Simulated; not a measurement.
ZrO$_{2}$:
```
ZrO2
1.0
    5.21319     0.00000     0.00000
    0.00000     5.01478     0.00000
    0.00000     0.00000     5.02991
Zr O
4 8
Direct
  0.96849   0.73223   0.75346
  0.03151   0.26777   0.25346
  0.46849   0.26777   0.75346
  0.53151   0.73223   0.25346
  0.63195   0.92819   0.89012
  0.36805   0.07181   0.39012
  0.13195   0.07181   0.89012
  0.86805   0.92819   0.39012
  0.76569   0.46050   0.00042
  0.23431   0.53950   0.50042
  0.26569   0.53950   0.00042
  0.73431   0.46050   0.50042
```

Relaxed with LDA. Special points in fractions of this cell's reciprocal vectors: Γ (0.000, 0.000, 0.000); X (0.500, 0.000, 0.000); S (0.500, 0.500, 0.000); Y (0.000, 0.500, 0.000); Z (0.000, 0.000, 0.500); U (0.500, 0.000, 0.500); R (0.500, 0.500, 0.500); T (0.000, 0.500, 0.500).

Question: List the band energies nearest the valence-band maximum at these points for the unnamed program at the LDA level (PAW).

Answer: In eV from the valence-band maximum; about four levels below and three above (degenerate sets whole), none deeper than 8.9 eV; points with the same levels are listed once.

```
k                    below                above
-  -----------------------  -------------------
Γ   -0.79 -0.25 -0.10 0.00       4.44 4.48 4.67
X  -0.68 -0.68 -0.43 -0.43  4.62 4.62 4.99 4.99
S  -0.69 -0.69 -0.47 -0.47  4.22 4.22 4.52 4.52
Y  -0.74 -0.38 -0.19 -0.09       3.90 4.33 4.44
Z  -0.35 -0.35 -0.27 -0.27  4.06 4.06 4.63 4.63
U  -0.70 -0.70 -0.70 -0.70  4.58 4.58 4.58 4.58
R  -0.84 -0.84 -0.84 -0.84  4.12 4.12 4.12 4.12
T  -0.97 -0.97 -0.39 -0.39  4.01 4.01 4.30 4.30
```

Space group Pca2_1. The cell was relaxed with LDA under the symmetry of its start. The run is not spin-polarised. Spin–orbit coupling is left out wherever it is not named.

Potentials: the later of the program's two PAW sets.
